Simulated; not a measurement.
A generated cell, not matched to a known phase here, of SbTeF: Pnma (No. 62), oP12; a = 8.3306 Å, b = 5.9422 Å, c = 6.2545 Å, α = β = γ = 90.00°; Sb 4c (0.430, 0.250, 0.252); Te 4c (0.098, 0.250, 0.858); F 4c (0.208, 0.250, 0.400). Calculation: PBEsol (plane waves to 420 eV, PAW, scalar-relativistic). Element references, the lowest calculated here: Te (P3₁21), Sb (R-3m), F (R-3m, a generated molecular cell); gases are represented by their molecular solids.

Total energies (eV/atom, σ → 0; comparable only within this code, potentials and settings):

```csv
phase,E (eV/atom)
SbTeF (Pnma),-4703.394
Te (P3₁21),-6901.601
Sb (R-3m),-6408.163
F (R-3m),-797.665
```

**Question.** What is the formation energy of this Pnma form of SbTeF from the elements?

**Answer.** E_f = -4703.394 − [1 × (-6408.163) + 1 × (-6901.601) + 1 × (-797.665)] / 3 = -0.92 eV/atom (-2.8 eV per formula unit).

A lower structure of this composition may exist.

Static energies, no anion corrections, no zero-point energy. Values are rounded to 0.01 eV/atom. Not shown to be the ambient phase of their composition (a lower form may be missing, and a cell relaxed within its start's symmetry can be a saddle point): SbTeF (Pnma). Spin-orbit coupling is missing from these energies, which matters for elements this heavy. The compounds carry no spin polarisation.
